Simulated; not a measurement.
Task: Each is relaxed and computed with DFT-PBEsol with PAW potentials. Which is the only one with a gap?
A) CeB6, Pm-3m (Ce on 1b, B on 6e)
B) Mg3CdO4, Pm-3m (Mg on 3c, Cd on 1a, O on 3d, O on 1b)
C) MgNi3C, anti-perovskite
D) Mg2Si, P4/nmm (Mg on 2a, Mg on 2c, Si on 2c)

Result: B, Mg3CdO4, Pm-3m (Mg on 3c, Cd on 1a, O on 3d, O on 1b). Mg3CdO4: gap 1.09 eV (indirect); Mg2Si: metal; MgNi3C: metal; CeB6: metal. The 4f shell is in the valence, and the state reached may lie above the lowest one. Spin orders computed, not proven ground states: CeB6, Pm-3m (Ce on 1b, B on 6e) ferromagnetic. Not the usual ambient phase: Mg2Si, P4/nmm (Mg on 2a, Mg on 2c, Si on 2c). Standing as an ambient phase not checked: Mg3CdO4, Pm-3m (Mg on 3c, Cd on 1a, O on 3d, O on 1b); MgNi3C, anti-perovskite; CeB6, Pm-3m (Ce on 1b, B on 6e). Began spin-polarised and lost the moments: MgNi3C, anti-perovskite. Perhaps ordered models of mixed-site phases: Mg3CdO4, Pm-3m (Mg on 3c, Cd on 1a, O on 3d, O on 1b). All cells were relaxed under the symmetry of their starts (and spin orders); stability against distortions was not tested throughout. No Hubbard U is applied. Spin–orbit coupling is left out wherever it is not named.

Potentials: the later of the program's two PAW sets.
